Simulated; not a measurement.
# PaBi in the CsCl-type structure

Level of theory: DFT, PBE+U (U_eff = 2 eV on Pa 5f), scalar-relativistic, collinear spin; plane waves to 420 eV with PAW datasets, 8×8×8 k-mesh, Gaussian smearing of 0.05 eV; PAW files: the program's generated set soft_2.

```cif
data_structure
_symmetry_space_group_name_H-M 'Pm-3m'
_symmetry_Int_Tables_number 221
_cell_length_a 3.9046
_cell_length_b 3.9046
_cell_length_c 3.9046
_cell_angle_alpha 90.000
_cell_angle_beta 90.000
_cell_angle_gamma 90.000
_cell_volume 59.53
loop_
_atom_site_label
_atom_site_type_symbol
_atom_site_symmetry_multiplicity
_atom_site_Wyckoff_symbol
_atom_site_fract_x
_atom_site_fract_y
_atom_site_fract_z
_atom_site_occupancy
Pa1 Pa 1 a 0.00000 0.00000 0.00000 1
Bi1 Bi 1 b 0.50000 0.50000 0.50000 1
```

This is a trial structure: such lanthanide and actinide compounds mostly take the rock-salt structure.

Magnetic state: ferromagnetic, site spin moments Pa 1.20 μB.

The pressure at this geometry is -0.9 GPa.

Question: Which orbitals carry the states at the Fermi level, and how many states are there?

Answer: Within 0.1 eV of it: Pa 6d 64 %, Pa 5f 21 %, Bi 6p 11 % (shares among the projected shells; no valence p shell of Pa is among them). The density of states at the Fermi level is about 1.7 states/eV per cell, averaged over 0.3 eV.

Density of states (tetrahedra, averaged over 0.4 eV; states/eV per cell of 2 atoms; energy in eV from the Fermi level; projections on Löwdin-orthogonalised atomic orbitals, summed over sites):

| E | total | Pa 5f up | Pa 5f down | Bi 6p | Pa 6d up | Pa 6d down |
| --- | --- | --- | --- | --- | --- | --- |
| -5.25 | 0.0 | 0.0 | 0.0 | 0.0 | 0.0 | 0.0 |
| -4.85 | 0.2 | 0.0 | 0.0 | 0.1 | 0.0 | 0.0 |
| -4.45 | 0.4 | 0.0 | 0.0 | 0.2 | 0.1 | 0.0 |
| -4.05 | 0.9 | 0.0 | 0.0 | 0.4 | 0.2 | 0.1 |
| -3.65 | 2.1 | 0.0 | 0.0 | 1.0 | 0.4 | 0.3 |
| -3.25 | 1.8 | 0.0 | 0.0 | 0.9 | 0.2 | 0.3 |
| -2.85 | 1.1 | 0.0 | 0.0 | 0.6 | 0.2 | 0.2 |
| -2.45 | 1.4 | 0.1 | 0.0 | 0.8 | 0.2 | 0.2 |
| -2.05 | 1.5 | 0.1 | 0.0 | 0.8 | 0.3 | 0.2 |
| -1.65 | 1.8 | 0.3 | 0.0 | 0.7 | 0.4 | 0.2 |
| -1.25 | 2.9 | 1.5 | 0.1 | 0.5 | 0.4 | 0.3 |
| -0.85 | 2.9 | 0.6 | 0.1 | 1.1 | 0.6 | 0.4 |
| -0.45 | 2.0 | 0.4 | 0.1 | 0.5 | 0.7 | 0.3 |
| -0.05 | 1.7 | 0.3 | 0.1 | 0.2 | 0.4 | 0.6 |
| 0.35 | 1.6 | 0.3 | 0.2 | 0.1 | 0.2 | 0.7 |
| 0.75 | 4.2 | 3.0 | 0.3 | 0.1 | 0.3 | 0.3 |
| 1.15 | 8.6 | 5.4 | 1.9 | 0.2 | 0.5 | 0.4 |
| 1.55 | 12.7 | 4.3 | 7.0 | 0.2 | 0.4 | 0.6 |
| 1.95 | 5.8 | 0.4 | 4.0 | 0.2 | 0.7 | 0.2 |
| 2.35 | 4.9 | 0.4 | 2.0 | 0.2 | 1.1 | 0.9 |
| 2.75 | 3.4 | 0.1 | 0.8 | 0.2 | 0.8 | 1.0 |

Open d and f shells can converge to several self-consistent states; this is the one that the run reached. Scalar-relativistic only: spin–orbit splittings of the heavy atoms' levels are missing. The order of the orbitals lowers the symmetry, along an axis that is one of several equivalent ones. Site moments are of spin, integrated over atomic spheres. The moments were started parallel, and the real magnetic order may be another.

Cost: of two timed runs behind this (inputs of 2 atoms), the shorter took 16 s of wall time and the longer 33 s, on 2 threads (processor not recorded). Of these: PBE+U single point, 16 s. The program was a development build.
